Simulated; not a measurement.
## RaGaCu2 (space group R-3m, from a cell of BaGaCu2)

Computed with an electronic-structure code (plane waves, PAW, 600 eV cutoff): PBE, scalar-relativistic, no spin polarisation, 10×10×10 k-mesh, Gaussian smearing of 0.05 eV; PAW files: the program's generated set soft_2.

```cif
data_structure
_symmetry_space_group_name_H-M 'R-3m:H'
_symmetry_Int_Tables_number 166
_cell_length_a 4.3562
_cell_length_b 4.3562
_cell_length_c 17.6103
_cell_angle_alpha 90.000
_cell_angle_beta 90.000
_cell_angle_gamma 120.000
_cell_volume 289.41
loop_
_atom_site_label
_atom_site_type_symbol
_atom_site_symmetry_multiplicity
_atom_site_Wyckoff_symbol
_atom_site_fract_x
_atom_site_fract_y
_atom_site_fract_z
_atom_site_occupancy
Ra1 Ra 3 a 0.00000 0.00000 0.00000 1
Cu1 Cu 6 c 0.00000 0.00000 0.81565 1
Ga1 Ga 3 b 0.66667 0.33333 0.83333 1
```

The start was a prototype's sites filled with these elements, not a measured cell.

Problem. Which orbitals carry the states at the Fermi level, and how many states are there?

Solution. Within 0.1 eV of it: Ga 4p 59 %, Ra 7s 15 %, Cu 3d 14 % (shares among the projected shells; no valence p shell of Ra is among them; no valence p shell of Cu is among them). The density of states at the Fermi level is about 2 states/eV per cell, averaged over 0.3 eV.

Density of states (tetrahedra, averaged over 0.4 eV; states/eV per cell of 4 atoms; energy in eV from the Fermi level; projections on Löwdin-orthogonalised atomic orbitals, summed over sites):

| E | total | Cu 3d | Ga 4p | Cu 4s | Ra 7s | Ga 4s |
| --- | --- | --- | --- | --- | --- | --- |
| -5.25 | 0.1 | 0.0 | 0.0 | 0.0 | 0.0 | 0.0 |
| -4.85 | 1.1 | 0.3 | 0.4 | 0.3 | 0.0 | 0.0 |
| -4.45 | 2.2 | 0.9 | 0.7 | 0.4 | 0.0 | 0.1 |
| -4.05 | 1.5 | 1.0 | 0.3 | 0.1 | 0.0 | 0.1 |
| -3.65 | 5.9 | 4.9 | 0.5 | 0.3 | 0.0 | 0.0 |
| -3.25 | 14.3 | 13.2 | 0.5 | 0.2 | 0.2 | 0.1 |
| -2.85 | 14.3 | 13.2 | 0.5 | 0.4 | 0.1 | 0.1 |
| -2.45 | 10.9 | 10.4 | 0.3 | 0.1 | 0.1 | 0.0 |
| -2.05 | 3.3 | 2.5 | 0.4 | 0.2 | 0.1 | 0.1 |
| -1.65 | 1.9 | 0.8 | 0.5 | 0.2 | 0.2 | 0.1 |
| -1.25 | 1.5 | 0.4 | 0.5 | 0.2 | 0.1 | 0.1 |
| -0.85 | 1.9 | 0.4 | 0.8 | 0.3 | 0.2 | 0.1 |
| -0.45 | 2.2 | 0.3 | 1.0 | 0.2 | 0.3 | 0.1 |
| -0.05 | 2.2 | 0.3 | 1.1 | 0.1 | 0.3 | 0.0 |
| 0.35 | 1.8 | 0.2 | 0.7 | 0.1 | 0.2 | 0.0 |
| 0.75 | 2.8 | 0.1 | 0.8 | 0.1 | 0.2 | 0.0 |
| 1.15 | 1.6 | 0.1 | 0.3 | 0.1 | 0.1 | 0.0 |
| 1.55 | 3.8 | 0.1 | 0.4 | 0.2 | 0.3 | 0.1 |
| 1.95 | 1.2 | 0.0 | 0.2 | 0.0 | 0.1 | 0.0 |
| 2.35 | 0.6 | 0.0 | 0.0 | 0.0 | 0.0 | 0.0 |
| 2.75 | 2.2 | 0.1 | 0.1 | 0.4 | 0.1 | 0.2 |
| 3.15 | 2.9 | 0.1 | 0.2 | 0.4 | 0.2 | 0.2 |
| 3.55 | 2.3 | 0.0 | 0.2 | 0.2 | 0.1 | 0.1 |
| 3.95 | 2.6 | 0.0 | 0.2 | 0.2 | 0.1 | 0.1 |
| 4.35 | 2.7 | 0.0 | 0.2 | 0.2 | 0.2 | 0.1 |
| 4.75 | 3.1 | 0.0 | 0.3 | 0.3 | 0.2 | 0.0 |
| 5.15 | 2.8 | 0.0 | 0.2 | 0.2 | 0.1 | 0.0 |

With 71 valence electrons in the calculation's cell and no magnetic order, the bands, two electrons each, can't all be full or empty: band theory demands a metal. (Only strong correlation, outside this picture, could make a Mott insulator of it.)

No spin–orbit coupling, a notable omission for heavy elements.

The PBE single point behind this (4 atoms in its input) needed 2.3 min (wall time) on 2 threads (processor not recorded). The program was a development build.
